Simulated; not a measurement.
How far is this BaS from the hull?

Level of theory: DFT PBE, scalar-relativistic, plane waves, PAW. All cells share a 420 eV cutoff and Γ-centred k meshes spaced at most about 0.3 Å⁻¹ (2π included). No spin polarisation.

Formation energies are uncorrected and refer to the elements' standard structures at the same level.

All energies are static (0 K, no zero-point motion). The reference form of S is held partly by dispersion forces, which this level lacks.

The competitors are the elements and 3 reference phases of this chemical system (from databases or known types: BaS, BaS2, BaS3), relaxed at the same level; other known phases may be missing.

The candidate was reached from: close-packed anion layers stacked AB, changed on relaxing.

```cif
data_structure
_symmetry_space_group_name_H-M 'P6_3/mmc'
_symmetry_Int_Tables_number 194
_cell_length_a 5.3813
_cell_length_b 5.3813
_cell_length_c 6.3842
_cell_angle_alpha 90.000
_cell_angle_beta 90.000
_cell_angle_gamma 120.000
_cell_volume 160.11
loop_
_atom_site_label
_atom_site_type_symbol
_atom_site_symmetry_multiplicity
_atom_site_Wyckoff_symbol
_atom_site_fract_x
_atom_site_fract_y
_atom_site_fract_z
_atom_site_occupancy
Ba1 Ba 2 c 0.33333 0.66667 0.25000 1
S1 S 2 d 0.33333 0.66667 0.75000 1
```

Q: Is it stable, and against what?

A: Not the lowest form: another structure of the same formula lies lower. Its formation energy is -2.033 eV/atom. The lowest competing phase at this composition is this:

| phase | space group | source | share of atoms | ΔE_f (eV/atom) |
| --- | --- | --- | --- | --- |
| BaS | Fm-3m (No. 225) | textbook type | 1.0000 | -2.133 |

The candidate lies 100 meV/atom above this phase. The candidate matches no cell in the subsets of the Crystallography Open Database and the Materials Project at hand. It is metastable at best. Checks: no imaginary mode on a 2×2×1 q mesh.
